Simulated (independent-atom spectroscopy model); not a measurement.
**Microprobe k-ratios of Na₂CrO₄**

Material: Na₂CrO₄, density 2.777 g/cm³ (from a cell in the Crystallography Open Database). k-ratios are calculated against notional pure-element standards by Monte Carlo with 8000 tracks; absorption is included, secondary fluorescence is not, and H to Be give no line. Absorption of lines under 1 keV comes from tables that are poor there, so their k-ratios are uncertain by tens of per cent; lines near an edge of the matrix are ill-defined too.

Beam 25 keV at normal incidence, take-off angle 52.5°.

```
 line  mass share (%)  k-ratio  k / mass fraction  escaping fraction  mean depth (nm)
Na Kα            28.4   0.0786               0.28               0.20             1800
Cr Kα            32.1    0.287               0.89               0.97             1500
 O Kα            39.5    0.289               0.73               0.32             1800
```

Run: 0.95 s of CPU time on 1 thread of Intel(R) Xeon(R) Processor @ 2.60GHz (shared host), peak memory 0.87 GiB. The time includes the standards where they had not yet been cached.
